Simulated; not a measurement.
MgO (rock salt, Fm-3m) at seven volumes, the unnamed program at the r²SCAN level (PAW), scaled uniformly. One row is withheld.

| V (Å³/atom) | P (GPa) | gap on the k-mesh (eV) |
|---|---|---|
| 8.472 | 19.05 | 6.70 |
| 8.751 | 11.71 | 6.33 |
| 9.031 | 5.42 | 5.99 |
| 9.310 | 0.02 | 5.68 |
| 9.589 | -4.61 | 5.38 |
| 9.869 | ? | ? |
| 10.148 | -12.02 | 4.85 |

### Question
Fit the shown pressures and predict the withheld one.

### Answer
P = (3/2)B₀(x^(7/2) − x^(5/2))[1 + (3/4)(B′ − 4)(x − 1)] with x = (V₀/V)^(2/3). Least squares on the six rows gives V₀ = 9.311 Å³/atom, B₀ = 166 GPa, B′ = 4.07. At V = 9.869, x = 0.9619 and P = -8.58 GPa. The run itself gave -8.59 GPa.

### Question
Do the same for the gap.

### Answer
A parabola in y = ln(V/V₀) gives E_g = 5.67 + (-10.2)y + (7)y² eV; at y = 0.0582 that is 5.11 eV. The run gave 5.11 eV.

The r²SCAN relaxation started from a trigonal structure, not rock salt, and ended in rock salt. The volume moved by -16 % from the start of the relaxation.

Potentials: the earlier of the program's two PAW sets. The files were generated under PBE; for other functionals the program regenerates the frozen cores, and for LDA and PBEsol the local potential too.
